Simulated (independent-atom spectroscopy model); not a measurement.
# Microprobe k-ratios of Mg₃P₂O₈

Material: Mg₃P₂O₈, density 2.771 g/cm³ (from a DFT-relaxed cell). k-ratios are calculated against notional pure-element standards by Monte Carlo with 8000 tracks; absorption is included, secondary fluorescence is not, and H to Be give no line. Absorption of lines under 1 keV comes from tables that are poor there, so their k-ratios are uncertain by tens of per cent; lines near an edge of the matrix are ill-defined too.

Input settings:

```yaml
task: "epma"
elements: ["Mg", "P", "O"]
counts: [3, 2, 8]
density: 2.771   # g/cm^3
beam_energy: 20.0   # keV
take_off_angle: 40   # deg
```

Beam 20 keV at normal incidence, take-off angle 40°.

```tsv
line	mass share (%)	k-ratio	k / mass fraction	escaping fraction	mean depth (nm)
Mg Kα	27.7	0.168	0.61	0.49	1200
P Kα	23.6	0.164	0.70	0.65	1100
O Kα	48.7	0.212	0.44	0.22	1200
```

Run: 0.73 s of CPU time on 1 thread of Intel(R) Xeon(R) Processor @ 2.60GHz (shared host), peak memory 0.87 GiB. The time includes the standards where they had not yet been cached.
